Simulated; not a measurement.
An elastic tensor (GPa, Voigt order, standard axes) from PBEsol (plane waves, PAW):

```
63.3  20.9  20.9   0.0   0.0   0.0
20.9  63.3  20.9   0.0   0.0   0.0
20.9  20.9  63.3   0.0   0.0   0.0
 0.0   0.0   0.0  25.5   0.0   0.0
 0.0   0.0   0.0   0.0  25.5   0.0
 0.0   0.0   0.0   0.0   0.0  25.5
```

Q: Which compound is it?
A. LiCl, rock salt
B. LiF, zinc blende
C. SiC, rock salt
D. AlN, rock salt

A: A, LiCl, rock salt

Space group Fm-3m (rock salt). The PBEsol relaxation kept the symmetry of its start.

Potentials: the earlier of the program's two PAW sets. The files were generated under PBE; for other functionals the program regenerates the frozen cores, and for LDA and PBEsol the local potential too.
